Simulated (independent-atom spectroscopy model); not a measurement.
# Core-loss edges of InP

Material: InP, density 4.81 g/cm³ (nominal value). Calculated core-loss signals from Born partial cross sections, each subshell integrated from its own tabulated edge; fine structure, white lines and giant resonances are missing. The tabulated P 2p energy lies about 5 eV above that of elemental phosphorus, near the values of phosphates. Listed are K, p, d and f edges from 35 to 3200 eV; where a pair is split by more than 0.35 of the window only the lower edge is given, and overlap of windows is ignored.

Conditions: 100 keV beam, collection semi-angle 20 mrad, window 100 eV.

```
edge (eV)  assignment  relative intensity  cross section (b)
       74     In N2,3                51.1              47000
      135      P L2,3               100.0              92000
      444     In M4,5                17.6              16200
      665       In M3                 1.3               1210
     2146         P K               0.059               54.2
```
